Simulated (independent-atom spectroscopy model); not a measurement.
# Electron backscattering and penetration of Sr₂CuBrO₂

Material: Sr₂CuBrO₂, density 4.371 g/cm³ (from a cell in the Crystallography Open Database). Monte Carlo simulation with 6000 electron tracks, free-atom Dirac elastic cross sections and the Joy-Luo stopping power; no straggling, secondaries or channelling.

Beam tilt 0° from the normal.

```
beam (keV)  backscatter coefficient  mean exit energy / beam energy  depth holding 99 % of tracks (nm)  median deposition depth (nm)  radius holding 90 % of exits (nm)
        20                     0.32                            0.69                               2100                           650                               1200
        30                     0.31                            0.69                               4100                          1300                               2400
        50                     0.31                            0.69                               9800                          3100                               5800
```

Run: 3.3 s of CPU time on 1 thread of Intel(R) Xeon(R) Processor @ 2.60GHz (shared host), peak memory 0.87 GiB.
